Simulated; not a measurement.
A geometry of TiCo away from equilibrium: the start of the relaxation of a relaxed TiCo cell with one Ti and one Co atom exchanged in a cell of 4 atoms. These are PBEsol (plane waves to 420 eV, PAW, scalar-relativistic) values and carry that method's errors. Γ-centred k-mesh 6×11×11 on the run's cell (coarser than for final values), Fermi–Dirac smearing 0.05 eV.

```xyz
4
Lattice="5.8811 0.0000 0.0000 0.0000 2.9405 0.0000 0.0000 0.0000 2.9405" Properties=species:S:1:pos:R:3 pbc="T T T"
Ti     0.0000     0.0000     0.0000
Co     2.9405     0.0000     0.0000
Ti     1.4703     1.4703     1.4703
Co     4.4108     1.4703     1.4703
```
Spin-polarised start, with parallel moments on Co.

### Question
What forces act on the atoms (eV/Å)?

### Answer
```csv
atom,Fx,Fy,Fz
Ti1,-2.61,0.00,0.00
Co2,0.27,0.00,0.00
Ti3,2.61,0.00,0.00
Co4,-0.27,0.00,0.00
```

### Question
What is the pressure?

### Answer
+3.5 GPa, compression positive.

### Question
How far above the relaxed end point is this geometry?

### Answer
0.11 eV/atom; the path ends in P4/nmm (No. 129) (AFLOW prototype AB_tP4_129_c_c (B11, as in TiCu)).

Spin state reached: ferromagnetic (net 0.50 μB/atom), from parallel starting moments; other spin orders were not run from this start.

The run could not lose the symmetry of its start.

The runs began from a structure in Materials Project; this end point is another cell, not compared with measured phases.
